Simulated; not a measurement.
TiPbO₃ (tetragonal-perovskite type, space group P4mm)

```yaml
crystal:
  lattice:
    - [3.83905, 0.00000, 0.00000]
    - [0.00000, 3.83905, 0.00000]
    - [0.00000, 0.00000, 4.78148]
  atoms:
    - { symbol: Ti, position: [0.50000, 0.50000, 0.48107] }
    - { symbol: Pb, position: [0.00000, 0.00000, 0.04008] }
    - { symbol: O, position: [0.50000, 0.50000, 0.84497] }
    - { symbol: O, position: [0.50000, 0.00000, 0.36994] }
    - { symbol: O, position: [0.00000, 0.50000, 0.36994] }
```

In each cell atom 5 (O, nearest neighbour Ti at 1.992 Å; its periodic images, 3.8 Å or more away, move with it) moves by s·(0.000, 0.000, 1.000) (along Cartesian z), the rest being held.

Computed with PBE (plane waves to 420 eV, PAW, scalar-relativistic). k mesh 7×7×6 (Γ-centred), Fermi-Dirac smearing 0.05 eV. Energies are smeared free energies. Spin-orbit coupling is left out, though Pb is heavy. TiPbO3 is run without spin polarisation. TiPbO3 was relaxed with its symmetry unable to fall. ΔE is measured from the undisplaced structure.

Successive frames, forces in eV/Å:

```json
[
 {"frame": "s = -0.160 Å", "ΔE (meV/cell)": "78.4", "F on Ti1": "(0.000, 0.000, -0.379)", "F on Pb2": "(0.000, 0.000, -0.386)", "F on O3": "(0.000, 0.000, -0.500)", "F on O4": "(0.000, 0.000, 0.241)", "F on O5": "(0.000, 0.000, 1.025)"},
 {"frame": "s = -0.120 Å", "ΔE (meV/cell)": "43.1", "F on Ti1": "(0.000, 0.000, -0.285)", "F on Pb2": "(0.000, 0.000, -0.266)", "F on O3": "(0.000, 0.000, -0.376)", "F on O4": "(0.000, 0.000, 0.182)", "F on O5": "(0.000, 0.000, 0.744)"},
 {"frame": "s = -0.080 Å", "ΔE (meV/cell)": "18.7", "F on Ti1": "(0.000, 0.000, -0.189)", "F on Pb2": "(0.000, 0.000, -0.161)", "F on O3": "(0.000, 0.000, -0.251)", "F on O4": "(0.000, 0.000, 0.122)", "F on O5": "(0.000, 0.000, 0.479)"}
]
```

Task: What are the energy and the forces in the next frame, s = -0.040 Å?

Result: ΔE (meV/cell) = 4.5.

```json
[
 {"atom": "Ti1", "Fx": "0.000", "Fy": "0.000", "Fz": "-0.093"},
 {"atom": "Pb2", "Fx": "0.000", "Fy": "0.000", "Fz": "-0.073"},
 {"atom": "O3", "Fx": "0.000", "Fy": "0.000", "Fz": "-0.125"},
 {"atom": "O4", "Fx": "0.000", "Fy": "0.000", "Fz": "0.061"},
 {"atom": "O5", "Fx": "0.000", "Fy": "0.000", "Fz": "0.231"}
]
```

(A displaced cell: forces are minus the slopes of the energy, force constants its curvatures, and phonons follow from these.)
